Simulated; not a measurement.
Here is the system:

AgW:
```cif
data_AgW
_chemical_formula_sum 'Ag1 W1'
_space_group_name_H-M_alt 'P4/mmm'
_space_group_IT_number 123
_space_group_name_Hall '-P 4 2'
_cell_length_a 2.66015
_cell_length_b 2.66015
_cell_length_c 4.48203
_cell_angle_alpha 90.000
_cell_angle_beta 90.000
_cell_angle_gamma 90.000
loop_
_atom_site_label
_atom_site_type_symbol
_atom_site_symmetry_multiplicity
_atom_site_Wyckoff_symbol
_atom_site_fract_x
_atom_site_fract_y
_atom_site_fract_z
_atom_site_occupancy
Ag1 Ag 1 a 0.00000 0.00000 0.00000 1
W1 W 1 d 0.50000 0.50000 0.50000 1
```

This is the PBEsol-relaxed structure.

### Question
All from DFT-PBEsol with PAW potentials, unless another level is named. Give the formation energy from the elements (no fitted shifts).

### Answer
0.64 eV/atom.

### Question
Next, the density of states at the Fermi level?

### Answer
0.70 states/eV per atom (mean over ±0.08 eV).

### Question
Predict the gap with spin–orbit coupling.

### Answer
none (metallic).

The start of the workflow was typed in or built on a structure type; neither database checked (COD, Materials Project) lists it. Its standing as an ambient phase is unchecked. The PBEsol relaxation kept the symmetry of its start. At this level the phase is mechanically unstable. The run is not spin-polarised. Its formation energy is positive at this level, so the cell may be metastable or incomplete. The references are the lowest solids computed at this level, not always the standard phases. Spin–orbit coupling is left out wherever it is not named.

Potentials: the earlier of the program's two PAW sets. The files were generated under PBE; for other functionals the program regenerates the frozen cores, and for LDA and PBEsol the local potential too.
